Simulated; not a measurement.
Task: Each is relaxed and computed with plane-wave PAW r²SCAN. Which is the only metal?
A) CuI, P6_422 (Cu on 3c, I on 3d)
B) YCu2Ge2, I4/mmm (Y on 2a, Cu on 4d, Ge on 4e)
C) SiGe, Pmma (Si on 2e, Ge on 2f)
D) NbCuN2, R-3m (Nb on 3b, Cu on 3a, N on 6c)

Result: B, YCu2Ge2, I4/mmm (Y on 2a, Cu on 4d, Ge on 4e). YCu2Ge2: metal; CuI: gap 1.13 eV (indirect); NbCuN2: gap 0.45 eV (indirect); SiGe: gap 0.58 eV (indirect). Typed or built starts, not in the databases checked: CuI, P6_422 (Cu on 3c, I on 3d); NbCuN2, R-3m (Nb on 3b, Cu on 3a, N on 6c); SiGe, Pmma (Si on 2e, Ge on 2f). Not the usual ambient phase: CuI, P6_422 (Cu on 3c, I on 3d). Standing as an ambient phase not checked: YCu2Ge2, I4/mmm (Y on 2a, Cu on 4d, Ge on 4e). Began spin-polarised and lost the moments: CuI, P6_422 (Cu on 3c, I on 3d); NbCuN2, R-3m (Nb on 3b, Cu on 3a, N on 6c). All cells were relaxed under the symmetry of their starts (and spin orders); stability against distortions was not tested throughout. Rows with no word on spin ran without spin polarisation. Scalar-relativistic: spin–orbit coupling is off unless named, which matters more the heavier the elements.

Potentials: the earlier of the program's two PAW sets. The files were generated under PBE; for other functionals the program regenerates the frozen cores, and for LDA and PBEsol the local potential too.
